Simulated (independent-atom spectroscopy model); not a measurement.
**Angle-resolved photoemission from 0.32 nm La₂O₃ on Si**

Model calculation of the angle-resolved photoelectron peak ratio of a uniform film on a substrate, with effective attenuation lengths from TPP-2M inelastic mean free paths (nominal band gaps) corrected for elastic scattering by the single-scattering albedo, Dirac-Hartree-Slater cross sections, magic-angle geometry in the dipole approximation. Angles are from the surface normal. Film La₂O₃ (5.78 g/cm³) on Si (2.33 g/cm³), photon energy 1486.7 eV, peaks La 3d5/2 (film) and Si 2s (substrate).

Attenuation lengths: 1.16 nm for the film peak in the film, 2.08 nm for the substrate peak in the film and 2.75 nm in the substrate.

The ratio is R = R∞·[1 − exp(−d/(L_f cos θ))]/exp(−d/(L_s cos θ)), with L_f and L_s the first two lengths and R∞ = 5.176 the ratio of the bulk signals, which holds the third.

```tsv
emission angle (°)	film/substrate ratio
0	1.46
10	1.48
20	1.55
30	1.69
40	1.92
45	2.08
50	2.30
55	2.59
```
